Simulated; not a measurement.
BaCd2Sb2:
```xyz
5
Lattice="4.8622 0.0000 0.0000 -2.4311 4.2108 0.0000 0.0000 0.0000 8.1404" Properties=species:S:1:pos:R:3 pbc="T T T"
Ba     0.0000     0.0000     0.0000
Cd     2.4311     1.4036     5.1517
Cd     0.0000     2.8072     2.9887
Sb     2.4311     1.4036     2.1364
Sb     0.0000     2.8072     6.0040
```

Relaxed with PBE. Special points in fractions of this cell's reciprocal vectors: Γ (0.000, 0.000, 0.000); M (0.500, 0.000, 0.000); K (0.333, 0.333, 0.000); A (0.000, 0.000, 0.500); L (0.500, 0.000, 0.500); H (0.333, 0.333, 0.500).

### Question
List the band energies nearest the Fermi level at these points for plane-wave PAW PBE with spin–orbit coupling.

### Answer
In eV from the Fermi level; about four levels below and three above (degenerate sets whole), none deeper than 8.9 eV; points with the same levels are listed once.

```csv
k,below,above
Γ,-0.37 -0.37 -0.11 -0.11,0.31 0.31 0.35 0.35
M,-1.63 -1.63 -1.14 -1.14,0.68 0.68 2.32 2.32
K,-1.54 -1.54 -1.33 -1.33,2.28 2.28 2.38 2.38
A,-0.37 -0.37 -0.05 -0.05,1.35 1.35 2.26 2.26
L,-0.89 -0.89 -0.46 -0.46,0.97 0.97 1.44 1.44
H,-1.45 -1.45 -1.36 -1.36,1.76 1.76 1.79 1.79
```

Space group P-3m1. The first step of the workflow began from a Materials Project structure, measured or hypothetical; the Crystallography Open Database copy checked does not list it. Its standing as an ambient phase is unchecked. Symmetry was held in the PBE relaxation; of distortions, only those at the zone centre were tested. A small band overlap can be real or an error of a semilocal functional. The Fermi level of a semimetal is unsure by some 0.05 eV on such meshes.

Potentials: the later of the program's two PAW sets.
